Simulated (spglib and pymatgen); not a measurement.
An unreduced description of a crystal follows.

```cif
data_BrRb
_chemical_formula_sum 'Br1 Rb1'
_space_group_name_H-M_alt 'P 1'
_space_group_IT_number 1
_cell_length_a 4.12608
_cell_length_b 5.83515
_cell_length_c 7.14658
_cell_angle_alpha 144.736
_cell_angle_beta 125.264
_cell_angle_gamma 45.000
loop_
_space_group_symop_operation_xyz
  'x, y, z'
loop_
_atom_site_label
_atom_site_type_symbol
_atom_site_fract_x
_atom_site_fract_y
_atom_site_fract_z
_atom_site_occupancy
Br1 Br 0.78909 0.81510 0.45593 1
Rb1 Rb 0.78909 0.81510 0.95593 1
```

Q: Find the space group, the conventional cell and the occupied Wyckoff positions.

A: Cubic, point group m-3m, Pearson symbol cP2, CsCl type structure; the primitive cell holds 2 atoms. Sites, in one of the equivalent choices of origin:

Space group Pm-3m (No. 221); a = 4.126 Å, b = 4.126 Å, c = 4.126 Å, α = 90.00°, β = 90.00°, γ = 90.00°

```
atom  site  symmetry       x       y       z
----  ----  --------  ------  ------  ------
Rb      1a      m-3m  0.0000  0.0000  0.0000
Br      1b      m-3m  0.5000  0.5000  0.5000
```

Structure: Materials Project mp-23303, relaxed with DFT. Analysis: spglib and pymatgen, 0.01 Å.
